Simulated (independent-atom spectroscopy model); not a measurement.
Calculated: angle-resolved photoelectron peak ratio of a uniform film on a substrate, with effective attenuation lengths from TPP-2M inelastic mean free paths (nominal band gaps) corrected for elastic scattering by the single-scattering albedo, Dirac-Hartree-Slater cross sections, magic-angle geometry in the dipole approximation. Angles are from the surface normal. Film VO₂ (4.55 g/cm³) on InP (4.81 g/cm³), photon energy 1486.7 eV, peaks V 2p3/2 (film) and In 3d5/2 (substrate).

Attenuation lengths: 1.71 nm for the film peak in the film, 1.81 nm for the substrate peak in the film and 1.98 nm in the substrate.

Question: The model is R = R∞·[1 − exp(−d/(L_f cos θ))]/exp(−d/(L_s cos θ)), with L_f and L_s the lengths of the film and substrate peaks in the film, and R∞ = 0.6795 the ratio of the two bulk signals. How thick is the film?

```
emission angle (°)  film/substrate ratio
                 0                 0.372
                10                 0.379
                20                 0.401
                30                 0.444
                40                 0.518
                45                 0.575
                50                 0.653
                55                 0.763
```

Answer: d = 0.76 nm. At normal emission 1 − exp(−d/L_f) = 0.359 and exp(−d/L_s) = 0.657, which gives R ≈ 0.372.
